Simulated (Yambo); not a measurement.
Yambo run on ZnO (zinc blende, space group F-43m, No. 216). The wavefunctions are LDA (Quantum ESPRESSO, PseudoDojo norm-conserving, 84 Ry, no spin-orbit coupling) ones on a 6×6×6 mesh (13 occupied bands); a = 3.1722 Å, b = 3.1722 Å, c = 3.1722 Å, α = 60.00°, β = 60.00°, γ = 60.00°.

Yambo input:

```
rim_cut
HF_and_locXC
RandQpts= 10000
RandGvec= 1 Ry
EXXRLvcs= 84 Ry
VXCRLvcs= 336 Ry
% QPkrange
 1 | 1 | 13 | 14 |
%
```

k points by index: 1 = Γ.

The o-*.hf file then holds:

```
#    K-point    Band    Eo [eV]    Ehf [eV]    Vxc [eV]    Vnlxc [eV]
#
    1    13    0.000000    -5.738208    -25.14614    -30.88435
    1    14    0.766164    4.916495    -13.44408    -9.293750
```
Exchange alone, without screening.

Geometry relaxed with LDA.

This is not the ordinary phase of the substance.
